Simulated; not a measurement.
hypothetical WSe2 (rutile)

```
CELL_PARAMETERS angstrom
      6.15060     0.00000     0.00000
      0.00000     6.15060     0.00000
      0.00000     0.00000     3.31098
ATOMIC_POSITIONS crystal
  W  0.50000 0.50000 0.50000
  W  0.00000 0.00000 0.00000
  Se 0.78463 0.78463 0.50000
  Se 0.28463 0.71537 0.00000
  Se 0.71537 0.28463 0.00000
  Se 0.21537 0.21537 0.50000
```

E(V) scan at fixed shape, V₀ the volume above. The atoms relax within the cell's symmetry.

All values below come from PBEsol (plane waves to 420 eV, PAW, scalar-relativistic). k mesh 8×8×14 (Γ-centred), Fermi-Dirac smearing 0.05 eV. Energies are smeared free energies. Stress and pressure are positive under compression. With the shape held, the modulus is that of even scaling; a crystal free to change shape is softer. Spin-orbit coupling is left out, though W is heavy. WSe2 is run without spin polarisation. WSe2 was placed on the rutile prototype; in this space group it isn't among the measured cells at hand, so it is a hypothetical phase, unless it forms under other conditions; the measured ambient cells at hand have space group No. 194. WSe2 was relaxed with its symmetry unable to fall. ΔE is measured from the relaxed starting cell. The last digit holds for this mesh only.

```
V (Å³/atom)  ΔE (meV/atom)
-----------  -------------
17.536               299.3
18.204               178.4
18.872                93.6
19.540                38.8
20.208                 9.1
20.876                 0.0
21.544                 8.0
22.212            withheld
22.880                63.0
23.548               105.0
24.216               153.5
```

**Question.** Fit a third-order Birch-Murnaghan form (E₀, V₀, B₀, B₀′ free) to the given rows and predict ΔE at V = 22.212.

**Answer.** Least squares on the 10 given rows: ΔE = E₀ + (9V₀B₀/16)·y²·[2 + (B₀′ − 4)y], y = (V₀/V)^(2/3) − 1, with V₀ = 20.880 Å³/atom, B₀ = 125.2 GPa (160.2 GPa = 1 eV/Å³; the term in eV is multiplied by 1000), B₀′ = 5.14, E₀ = 0.40 meV/atom; root-mean-square residual 0.42 meV/atom. At 22.212 the fit gives 29.7 meV/atom; the calculation gives 29.9 meV/atom, so the interpolation is off by -0.2 (-0.7 %). For the pressure the fit gives -6.6 GPa against the computed -6.7 GPa.

(A scan under strain: stresses follow from slopes of the energy per volume, elastic moduli from its curvatures.)
